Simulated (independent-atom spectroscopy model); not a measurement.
Computed as the mass-weighted sum of elemental attenuation coefficients from the Elam tables. Densities come from database cells, mostly DFT-relaxed, and some compounds are hypothetical. Photon energy 8.048 keV.

Task: Which material comes closest to a target of 0.021 for narrow-beam half-value layer (mm)?
A. Rb₂ZnF₄ (4.46 g/cm³)
B. La₄CuNiO₈ (6.919 g/cm³)
C. GdPPd (8.485 g/cm³)
D. SmSi₃Ir (8.125 g/cm³)

Result: A. The values are GdPPd 0.00278; SmSi₃Ir 0.00341; La₄CuNiO₈ 0.00402; Rb₂ZnF₄ 0.0213.
